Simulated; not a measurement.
CsGeI3 in space group R3m (No. 160; I on 9b, Cs on 3a, Ge on 3a), PBEsol in a plane-wave PAW code, all energies at zero smearing, with the estimated change up to a 700 eV cutoff added, with one set of potentials and settings (totals compare only within such a set). Cell of 5 atoms (3 I, 1 Cs, 1 Ge): -32140.390 eV.

```json
[
 {"element": "I", "reference phase": "Cmce, 4 atoms in the cell", "E (eV/atom)": "-7432.2899"},
 {"element": "Cs", "reference phase": "P6_3/mmc, 2 atoms in the cell", "E (eV/atom)": "-5585.7977"},
 {"element": "Ge", "reference phase": "Fd-3m, 2 atoms in the cell", "E (eV/atom)": "-4253.4978"}
]
```

Formation energy per atom, worked out: (-32140.390 − 3×(-7432.2899) − 1×(-5585.7977) − 1×(-4253.4978))/5 = -0.845 eV/atom (-82 kJ per mol of atoms), at 0 K, without zero-point energy or fitted corrections.

The workflow started from an entry of the Crystallography Open Database (COD, 293 K). Its standing as an ambient phase is unchecked. The PBEsol relaxation kept the symmetry of its start; whether a distortion lowers the energy is not shown. The references are the lowest solids computed at this level, not always the standard phases. Scalar-relativistic: spin–orbit coupling is off unless named, which matters more the heavier the elements.

Potentials: the later of the program's two PAW sets.
